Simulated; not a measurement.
AlRu (Cmcm), relaxed and computed with several functionals (plane waves, PAW).

```csv
functional,a (Å),c (Å),V (Å³/atom),ΔH_f (eV/atom),B₀ by P(V) fit (GPa)
r²SCAN,2.979,4.082,13.80,-0.51,196
PBE,2.986,4.121,14.09,-0.43,181
PBEsol,2.948,4.089,13.69,-0.40,196
```

Typed or built starts, not in the databases checked: AlRu, Cmcm (Al on 4c, Ru on 4c). All cells were relaxed under the symmetry of their starts (and spin orders); stability against distortions was not tested throughout. Rows with no word on spin ran without spin polarisation. Scalar-relativistic: spin–orbit coupling is off unless named, which matters more the heavier the elements.

Potentials: the earlier of the program's two PAW sets. The files were generated under PBE; for other functionals the program regenerates the frozen cores, and for LDA and PBEsol the local potential too.

The program is a plane-wave DFT code.

Formation energies count from the lowest solids of the elements computed at the same level, not from gases.
